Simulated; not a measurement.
ZrRu:
Space group Fm-3m (No. 225); a = 5.356 Å, b = 5.356 Å, c = 5.356 Å, α = 90.00°, β = 90.00°, γ = 90.00°

```tsv
atom	site	symmetry	x	y	z
Ru	4a	m-3m	0.0000	0.0000	0.0000
Zr	4b	m-3m	0.5000	0.5000	0.5000
```
(The calculation used a cell of 2 atoms; values per cell refer to that cell.)

The unnamed program at the PBE level (PAW) gives no gap without spin–orbit coupling.

### Question
What happens when spin–orbit coupling is switched on?

### Answer
A gap of about 0.10 eV opens (the smaller of those on the k-mesh and on the standard path; no search for the edges was made).

The start of the workflow was typed in or built on a structure type; neither database checked (COD, Materials Project) lists it. COD files the formula under space group No. 221, so this cell is another polymorph or a model. Whether it is the stable phase at ambient conditions was not checked. The cell was relaxed with PBE under the symmetry of its start; its stability against distortions is not shown here. No spin polarisation was allowed.

Potentials: the earlier of the program's two PAW sets.
